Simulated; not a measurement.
# Collinear states of NiAgF₃

These are results of an electronic-structure code, DFT r2SCAN, scalar-relativistic, plane waves, PAW, not measurements.

```yaml
crystal:
  lattice:
    - [4.00395, 0.00000, 0.00000]
    - [0.00000, 4.00395, 0.00000]
    - [0.00000, 0.00000, 4.00395]
  atoms:
    - { symbol: Ni, position: [0.00000, 0.00000, 0.00000] }
    - { symbol: Ag, position: [0.50000, 0.50000, 0.50000] }
    - { symbol: F, position: [0.50000, 0.00000, 0.00000] }
    - { symbol: F, position: [0.00000, 0.50000, 0.00000] }
    - { symbol: F, position: [0.00000, 0.00000, 0.50000] }
```

| Quantity | Value |
| --- | --- |
| plane-wave cutoff | 500 eV |
| Γ-centred k-mesh | 10×10×10 |
| occupation rule | Gaussian smearing, 0.02 eV |
| list of starting moments (μB, in atom order) | 2 0 0 0 0 |
| check for lower electronic states after the SCF | asked for but not made |

All runs keep this geometry, which isn't relaxed for the lowest state (largest force there 0.000 eV/Å, pressure -4.7 GPa) and needn't be a stable compound; relaxing each order would shift the differences by some 10 meV/atom, going by the pressures and a bulk modulus of about 150 GPa. A propagation vector, in units of the reciprocal vectors, doubles the cell, which takes an equally dense mesh. Site moments are spin moments in atom-centred spheres that scale with the neighbour distance. The states are those that the runs reached from these starts; a lower one can exist.

Starts tried: no spin; ferromagnetic; antiferromagnetic, doubled cell, propagation vector (1/2, 1/2, 1/2). Which state comes out lowest, and what are the moments?

The lowest state is antiferromagnetic, reached from the start “antiferromagnetic, doubled cell, propagation vector (1/2, 1/2, 1/2)”, with site moments (μB) Ni +1.69, Ni -1.69.

```tsv
start	ends	energy above lowest (meV/atom)	site moments (μB)	gap on mesh (eV)	P (GPa)
no spin	non-magnetic	299	none over 0.05	metal	-7.2
ferromagnetic	ferromagnetic	21.8	Ni +1.75, F +0.06 (×3)	1.35	-3.9
antiferromagnetic, doubled cell, propagation vector (1/2, 1/2, 1/2)	antiferromagnetic	0.00	Ni +1.69, Ni -1.69	1.58	-4.7
```

Symmetry holds off the tilts and polar distortions that many cubic perovskites undergo.

Cost: 3 runs of about 2.1 core-minutes in all, on AMD EPYC 7B13 (Zen 3) (shared hosts).